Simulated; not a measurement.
**Does relaxation matter for the field gradients of SiC with indium replacing C?**

Start: a supercell of SiC (zinc blende type, F-43m) built from a COD entry, with all atoms left at the host's positions.

```cif
data_InSi27C26
_symmetry_space_group_name_H-M 'F-43m'
_symmetry_Int_Tables_number 216
_cell_length_a 13.0740
_cell_length_b 13.0740
_cell_length_c 13.0740
_cell_angle_alpha 90.000
_cell_angle_beta 90.000
_cell_angle_gamma 90.000
loop_
_atom_site_label
_atom_site_type_symbol
_atom_site_symmetry_multiplicity
_atom_site_Wyckoff_symbol
_atom_site_fract_x
_atom_site_fract_y
_atom_site_fract_z
Si1 Si 16 e 0.4167 0.0833 0.4167
Si3 Si 24 g 0.7500 0.0833 0.7500
Si5 Si 48 h 0.7500 0.9167 0.5833
Si14 Si 4 d 0.7500 0.7500 0.7500
Si18 Si 16 e 0.0833 0.5833 0.9167
In In 4 a 0.5000 0.0000 0.5000
C29 C 48 h 0.6667 0.0000 0.6667
C32 C 16 e 0.8333 0.8333 0.6667
C36 C 16 e 0.1667 0.6667 0.8333
C42 C 24 f 0.0000 0.6667 0.0000
```

One atom of each set is listed; the run and its k-mesh use a cell of 54 atoms with edges of 9.24, 9.24, 9.24 Å.

Computed with an electronic-structure code: DFT, PBE, plane waves and PAW, scalar-relativistic, 420 eV cutoff, Γ-centred 3×3×3 k-points, Fermi–Dirac smearing 0.01 eV, cell charge -1.

The largest force at the start is 16 eV/Å. Relaxing the ions at fixed cell moves them by 0.392 Å at most (atom 4, Si) and 0.112 Å rms.

```tsv
site	moved (Å)	first shell before	first shell after	V_zz before (10²¹ V/m²)	η before
Si1	0.392	1 In at 1.89 Å, 3 C at 1.89 Å	3 C at 1.86 Å, 1 In at 2.28 Å	-6.29	0.00
Si3	0.002	4 C at 1.89 Å	4 C at 1.84–1.89 Å	0.45	0.59
Si5	0.003	4 C at 1.89 Å	4 C at 1.88–1.89 Å	0.26	0.44
Si18	0.002	4 C at 1.89 Å	4 C at 1.88–1.89 Å	-0.10	0.00
In	0.000	4 Si at 1.89 Å	4 Si at 2.28 Å	0.00	–
C29	0.073	4 Si at 1.89 Å	4 Si at 1.84–1.88 Å	-0.49	0.38
C32	0.000	4 Si at 1.89 Å	4 Si at 1.88–1.89 Å	0.077	0.00
C36	0.004	4 Si at 1.89 Å	4 Si at 1.88–1.89 Å	0.081	0.00
C42	0.001	4 Si at 1.89 Å	4 Si at 1.89 Å	0.019	0.47
```

Question: What are V_zz and η after the relaxation?

Answer: 

```json
{"site": "Si1", "V_zz after": "-2.80", "η after": "0.00", "change of V_zz": "+3.49"}
{"site": "Si3", "V_zz after": "-1.38", "η after": "0.36", "change of V_zz": "–"}
{"site": "Si5", "V_zz after": "0.20", "η after": "0.40", "change of V_zz": "–"}
{"site": "Si18", "V_zz after": "-0.18", "η after": "0.00", "change of V_zz": "-0.08"}
{"site": "In", "V_zz after": "0.00", "η after": "–", "change of V_zz": "0.00"}
{"site": "C29", "V_zz after": "-1.02", "η after": "0.71", "change of V_zz": "-0.53"}
{"site": "C32", "V_zz after": "0.086", "η after": "0.00", "change of V_zz": "+0.01"}
{"site": "C36", "V_zz after": "-0.078", "η after": "0.00", "change of V_zz": "-0.16"}
{"site": "C42", "V_zz after": "0.065", "η after": "0.11", "change of V_zz": "–"}
```

The largest change of V_zz along a kept axis is on Si1, from -6.29 to -2.80. Small gradients that grow severalfold: Si3 (0.45 to -1.38). In per cent, |V_zz| changes by -55 on Si (all sites that start above 2). On C29 V_xx and V_yy change places (or their axes turn by over 50°), so the two values of η hide a larger change. V_zz changes sign on C36 (same axis). On Si3, Si5, C42 the largest principal value lies along another axis in the second run, so the two V_zz can't be compared directly. Other sites without a gradient aren't listed. The electronic state changes along with the positions (the gap closes), so the changes aren't those of geometry alone.

The defect repeats with the cell of 54 atoms, so it feels its images: sites between two images don't show the values beside a lone defect, and zeros or small values of η there can come from the images' arrangement. A uniform background compensates the cell's charge. Without spin–orbit coupling (the program notes it for In) the gradients can shift by some per cent, and by up to a factor of two, as the program warns.
Before: With a gap of 0.4 eV on this mesh, small gradients can still move by 0.1 × 10²¹ V/m² or more as the k-mesh gets denser. The cell keeps the host's lattice, where the PBE pressure is 17 GPa (in a charged cell this depends on the convention for the mean potential). The neighbours have not yet relaxed around the defect (largest force 16 eV/Å), so the values at and beside it are those of a strained start, not of the defect in a real crystal.
After: The run isn't spin-polarised, and a state with spin may lie lower. The relaxation keeps the site symmetry -43m of the start, so the impurity can't leave its site; a distortion that would localise the partly filled state isn't explored. The defect cell has no gap above 0.1 eV on its mesh, so the values can hang on the smearing and the k-mesh. The cell keeps the host's lattice, where the PBE pressure is 10 GPa (in a charged cell this depends on the convention for the mean potential).

Time and hardware: of two timed runs behind this (inputs of 54 atoms), the shorter took 64 s of wall time and the longer 3.6 min, on one thread of Arm Neoverse V2. Launch command: `dft run input.yaml --threads 1 --pin off --max-ram 3072MiB --backend cpu --events-out ev --progress --plain --runs-dir out`. The machines were shared with other jobs. The program was a development build.
